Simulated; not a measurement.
## How much do the gradients of Ru depend on the method?

Cell: an entry of the Crystallography Open Database (COD), whose atoms a relaxation with PBE at fixed cell left in place.

```
CELL_PARAMETERS angstrom
2.70580 0.00000 0.00000
-1.35290 2.34329 0.00000
0.00000 0.00000 4.28190
ATOMIC_POSITIONS crystal
Ru 0.33333 0.66667 0.25000
Ru 0.66667 0.33333 0.75000
```

Atom numbers follow the list; atoms alike are taken as one site, whose name carries the number of the first.

First run. Level of theory: DFT, PBE, plane waves and PAW, scalar-relativistic, 420 eV cutoff, Γ-centred 20×20×11 k-points, Fermi–Dirac smearing 0.05 eV.

```
site  atom  V_zz (10²¹ V/m²)     η
  Ru     1             -1.19  0.00
```

Second run. The same atoms and settings, except that the functional is r2SCAN and the cutoff is 500 eV.

(1) What does the second run give?

Results:

(1) 

```json
{"site": "Ru", "atom": "1", "V_zz": "-1.12", "η": "0.00", "change of V_zz": "+0.07"}
```

The largest change of V_zz is on Ru, from -1.19 to -1.12.

With no gap above 0.1 eV, as in a metal, the gradients can converge slowly in k. Without spin–orbit coupling (the program notes it for Ru) the gradients can shift by some per cent, and by up to a factor of two, as the program warns. With these PAW files V_zz is typically within 2 to 3 % of all-electron values, but misses above 10 % occur on Ru.
For the first run: At this cell the principal stresses reach 5 GPa in size with PBE, which can matter for small gradients.

Cost: of two timed runs behind this (inputs of 2 atoms), the shorter needed 4.8 s of wall time and the longer 8.8 s, on one thread of Intel Xeon 6975P-C (Granite Rapids). Launch command: `dft run input.yaml --threads 1 --pin off --max-ram 3072MiB --backend cpu --events-out ev --progress --plain --runs-dir out`. The hosts were shared with other jobs. The program was a development build.
